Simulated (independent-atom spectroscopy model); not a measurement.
Model calculation of the refractive index n = 1 − δ + i β from Henke atomic scattering factors, independent atoms; the tables cover 30 eV to 30 keV.

The intended calculation: KRb₂SiF₇, density 3.329 g/cm³, photon energy 9251.7 eV.

Q: This was typed. What does the program do?

```yaml
formula: KRb2SiF7
density: 3.329   # g/cm3
photon_energy: 100000   # eV
```

A: It refuses the input: photon energy outside the tables. The typed 100000 eV is above 30 keV. The sound input gives δ = 7.382e-06 and β = 1.692e-07.
